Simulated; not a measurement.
NaZnSb in space group P4/nmm (No. 129; Na on 2c, Zn on 2a, Sb on 2c) at seven volumes, DFT-PBE with PAW potentials, shape and atoms relaxed at each. One row is withheld.

```json
[
 {"V (Å³/atom)": "22.738", "P (GPa)": "3.55"},
 {"V (Å³/atom)": "23.487", "P (GPa)": "2.17"},
 {"V (Å³/atom)": "24.237", "P (GPa)": "0.99"},
 {"V (Å³/atom)": "24.987", "P (GPa)": "0.00"},
 {"V (Å³/atom)": "25.736", "P (GPa)": "?"},
 {"V (Å³/atom)": "26.486", "P (GPa)": "-1.51"},
 {"V (Å³/atom)": "27.235", "P (GPa)": "-2.07"}
]
```

Question: Fit the shown pressures and predict the withheld one.

Answer: P = (3/2)B₀(x^(7/2) − x^(5/2))[1 + (3/4)(B′ − 4)(x − 1)] with x = (V₀/V)^(2/3). Least squares on the six rows gives V₀ = 24.993 Å³/atom, B₀ = 29.8 GPa, B′ = 4.90. At V = 25.736, x = 0.9807 and P = -0.81 GPa. The run itself gave -0.83 GPa.

The first step of the workflow began from a Materials Project structure, measured or hypothetical; the Crystallography Open Database files this formula in space group No. 129, but the cells were not matched. Its standing as an ambient phase is unchecked. Symmetry was held in the PBE relaxation; of distortions, only those at the zone centre were tested. Spin–orbit coupling is left out wherever it is not named.

Potentials: the later of the program's two PAW sets.
